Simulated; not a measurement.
BPd2: rattling a relaxed structure

It was reached by relaxing an invented guess, and it needn't be the stable form of this composition.

Method: DFT PBE, scalar-relativistic, plane waves, PAW. Cutoff 420 eV; k points 12×12×18 on the computed 3-atom cell (Γ-centred); Gaussian smearing, width 0.10 eV; no spin polarisation.

The cell below (3 atoms, space group P4/mmm (No. 123)) is relaxed within its symmetry.

```xyz
3
Lattice="3.7961 0.0000 0.0000 0.0000 3.7961 0.0000 0.0000 0.0000 2.6793" Properties=species:S:1:pos:R:3 pbc="T T T"
B     0.0000    0.0000    0.0000
Pd    1.8981    0.0000    1.3396
Pd    0.0000    1.8981    1.3396
```

For the test a repeat of it with 6 atoms (edges 3.80, 3.80, 5.36 Å) was strained at random (σ = 1.5 % a component), the atoms were moved at random (σ = 0.05 Å), and all was relaxed again on a coarse 6×6×4 mesh (in the run’s order of axes) with 0.20 eV smearing, with no symmetry imposed.

Task: Does it come back?

Result: It doesn't return. The energy falls by 117 meV/atom on that mesh, the volume changes by -2.8 %, and the end has space group Pmc2_1 (No. 26) at a loose tolerance. Relaxed again on a 14×8×8 mesh with 0.10 eV smearing, the new structure lies 116 meV/atom below the first (mesh in the axes of the run's cell; the cell below is made exact in the group named). Space group Pmc2_1 (No. 26), orthorhombic, a = 2.850 Å, b = 4.806 Å, c = 5.478 Å. B has 6 Pd at 2.11–2.29 Å; Pd on its first site has 2 B at 2.11–2.13 Å and 10 Pd at 2.85–2.91 Å; around Pd on its second site lie 4 B at 2.21–2.29 Å and 10 Pd at 2.85–2.91 Å.

```cif
data_structure
_symmetry_space_group_name_H-M 'P 1'
_symmetry_Int_Tables_number 1
_cell_length_a 2.8496
_cell_length_b 4.8058
_cell_length_c 5.4782
_cell_angle_alpha 90.000
_cell_angle_beta 90.000
_cell_angle_gamma 90.000
_cell_volume 75.02
loop_
_atom_site_label
_atom_site_type_symbol
_atom_site_fract_x
_atom_site_fract_y
_atom_site_fract_z
_atom_site_occupancy
B1 B 0.00000 0.80372 0.98345 1
B2 B 0.00000 0.19628 0.48345 1
Pd1 Pd 0.00000 0.40346 0.82688 1
Pd2 Pd 0.00000 0.59654 0.32688 1
Pd3 Pd 0.50000 0.90748 0.68967 1
Pd4 Pd 0.50000 0.09252 0.18967 1
```

Wall times, where recorded: PBE single point (6 atoms), 1.5 s; PBE cell relaxation (3 runs, 3 to 6 atoms), 19 s to 3.5 min each. They ran on one thread of AMD EPYC 9R45 (Zen 5). Launch command: `dft run input.yaml --threads 1 --pin off --max-ram 2560MiB --backend cpu --events-out ev --progress --plain --runs-dir out`. This isn't a like-for-like benchmark. The hosts were shared with other jobs. The program was a development build.
